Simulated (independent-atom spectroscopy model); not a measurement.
## X-ray reflectivity of Nb / SiC

Calculated: specular X-ray reflectivity by Parratt recursion with Névot-Croce roughness and Henke factors; no beam divergence or background; θ is the grazing angle of incidence, not 2θ. Photon energy 10000 eV; layers from the top.

```csv
layer,density (g/cm³),thickness (nm),roughness of its top (nm)
Nb,7.61,54.9,0.46
SiC,3.21,substrate,0.29
```

| θ (°) | log₁₀ R |
| --- | --- |
| 0.06 | -0.01 |
| 0.07 | -0.01 |
| 0.08 | -0.01 |
| 0.09 | -0.01 |
| 0.1 | -0.01 |
| 0.11 | -0.01 |
| 0.12 | -0.02 |
| 0.13 | -0.02 |
| 0.14 | -0.02 |
| 0.15 | -0.02 |
| 0.16 | -0.02 |
| 0.17 | -0.03 |
| 0.18 | -0.03 |
| 0.19 | -0.03 |
| 0.2 | -0.03 |
| 0.21 | -0.04 |
| 0.22 | -0.04 |
| 0.23 | -0.04 |
| 0.24 | -0.05 |
| 0.25 | -0.05 |
| 0.26 | -0.06 |
| 0.27 | -0.07 |
| 0.28 | -0.09 |
| 0.29 | -0.13 |
| 0.3 | -0.23 |
| 0.31 | -0.46 |
| 0.32 | -0.60 |
| 0.33 | -0.89 |
| 0.34 | -0.75 |
| 0.35 | -0.99 |
| 0.36 | -1.32 |
| 0.37 | -1.06 |
| 0.38 | -1.07 |
| 0.39 | -1.42 |
| 0.4 | -1.67 |
| 0.41 | -1.36 |
| 0.42 | -1.29 |
| 0.43 | -1.53 |
| 0.44 | -1.99 |
| 0.45 | -1.82 |

The reflectivity stays below one half from 0.31° on. Away from its ends the grid shows 4 minima deeper than 0.02 in log₁₀ R, and log₁₀ R is -1.8 at 0.45°.
